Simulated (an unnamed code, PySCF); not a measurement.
**F2Ge (SMILES [F][Ge][F]): values from several kinds of calculation**

```tsv
quantity	value	level	conditions
dipole moment	2.69 D	B3LYP/def2-TZVPD, PySCF	[1]
dipole moment	2.63 D	M06-2X/def2-TZVPD, PySCF	[1]
dipole moment	2.45 D	PBE/def2-TZVPD, PySCF	[1]
highest occupied level	-8.93 eV	B3LYP/def2-TZVPD, PySCF	[1]
highest occupied level	-10.19 eV	M06-2X/def2-TZVPD, PySCF	[1]
highest occupied level	-7.80 eV	PBE/def2-TZVPD, PySCF	[1]
mean static polarisability	30.4 bohr³	B3LYP/def2-TZVPD, PySCF	[1]
mean static polarisability	30.1 bohr³	M06-2X/def2-TZVPD, PySCF	[1]
mean static polarisability	31.8 bohr³	PBE/def2-TZVPD, PySCF	[1]
orbital gap	5.94 eV	B3LYP/def2-TZVPD, PySCF	[1]
orbital gap	8.35 eV	M06-2X/def2-TZVPD, PySCF	[1]
orbital gap	4.30 eV	PBE/def2-TZVPD, PySCF	[1]
atomisation energy	261.5 kcal/mol	CCSD(T)/CBS(cc-pVQZ,cc-pV5Z) + [CCSDT(Q) - CCSD(T)]/cc-pVTZ + [CCSDTQ - CCSDT(Q)]/cc-pVDZ, the unnamed code	[2]
atomisation energy De	1091.4 kJ/mol	CCSD(T)/CBS(cc-pVTZ,cc-pVQZ), the unnamed code	[3]
vertical electron affinity (to the doublet; negative means unbound)	0.64 eV	RI-MP2/CBS(aug-cc-pVTZ,aug-cc-pVQZ)+[CCSD(T)-MP2]/aug-cc-pVTZ, the unnamed code	[3]
vertical ionisation energy (to the doublet)	11.76 eV	RI-MP2/CBS(aug-cc-pVTZ,aug-cc-pVQZ)+[CCSD(T)-MP2]/aug-cc-pVTZ, the unnamed code	[3]
```

[1] gas phase, geometry B3LYP-D3(BJ)/def2-TZVP. [2] electronic, to ground-state atoms. No spin-orbit coupling. [3] geometry B3LYP-D3(BJ)/def2-TZVP (unnamed code). Frozen core, no spin-orbit coupling.

Levels differ between rows, so values are not all on one footing.
